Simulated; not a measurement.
**Smearing, entropy and the zero-width energy in YAu**

The calculation used DFT PBE, scalar-relativistic, plane waves, PAW.

```yaml
crystal:
  lattice:
    - [3.55900, 0.00000, 0.00000]
    - [0.00000, 3.55900, 0.00000]
    - [0.00000, 0.00000, 3.55900]
  atoms:
    - { symbol: Y, position: [0.50000, 0.50000, 0.50000] }
    - { symbol: Au, position: [0.00000, 0.00000, 0.00000] }
```

- plane-wave cutoff: 420 eV
- Γ-centred k-mesh: 12×12×12
- spin treatment: unpolarised

The same metal under several smearings of width σ, on one mesh. F is the free energy, TS the smearing's entropy term for the cell of 2 atoms, and E = F + TS. Gaussian occupations are ½ erfc[(ε − μ)/σ], and N counts both spins. Spin–orbit coupling is left out, which shifts the bands of heavy elements.

```csv
rule,σ (eV),F − F(narrowest) (meV/atom),TS (meV/cell)
Fermi–Dirac,0.02,0.000,0.576
Fermi–Dirac,0.1,-7.591,39.173
Gaussian,0.1,-0.448,2.981
Gaussian,0.2,-3.653,20.727
Gaussian,0.3,-10.890,55.517
```

Problem. For a density of states N (both spins) that is flat over the smeared range, TS = Nσ²/2 (Gaussian) and (π²/3)Nσ² (Fermi–Dirac). What N does each run give?

Solution.
| rule | σ (eV) | N (states/eV a cell) |
| --- | --- | --- |
| Fermi–Dirac | 0.02 | 0.44 |
| Fermi–Dirac | 0.1 | 1.19 |
| Gaussian | 0.1 | 0.60 |
| Gaussian | 0.2 | 1.04 |
| Gaussian | 0.3 | 1.23 |

Equal entropy needs σ_Gauss = π√(2/3) σ_FD = 2.57 σ_FD, so a Fermi–Dirac width acts like a Gaussian one 2.57 times as large. The drift shows structure in the density of states within the smeared window (a rise with width points to a dip at the Fermi level, a fall to a peak or a steep flank), or a mesh too coarse for the narrower widths. At the narrowest widths only the few mesh levels within σ of μ count, so N can scatter there.

Problem. To second order F = E0 − TS/2 and E = E0 + TS/2. How well does E0 = (E + F)/2 undo the smearing?

Solution.
```
       rule  σ (eV) F − E0(narrowest) (meV/atom) (E + F)/2 − E0(narrowest) (meV/atom)
Fermi–Dirac    0.02                         -0.14                                  0.00
Fermi–Dirac     0.1                         -7.74                                  2.06
   Gaussian     0.1                         -0.59                                  0.15
   Gaussian     0.2                         -3.80                                  1.39
   Gaussian     0.3                        -11.03                                  2.85
```

At Gaussian 0.3 eV the free energy is off by -11.03 meV/atom and the mean by 2.85. What remains is of order σ⁴ plus the mesh error of the narrowest run, which is no exact reference. Forces and stress are derivatives of F, not of E0, so they keep the σ² error.

Cost: 5 timed runs behind this (PBE single point; inputs of 2 atoms) took 1.6 to 2 s of wall time each (median 1.6 s), on 2 threads (processor not recorded). The program was a development build.
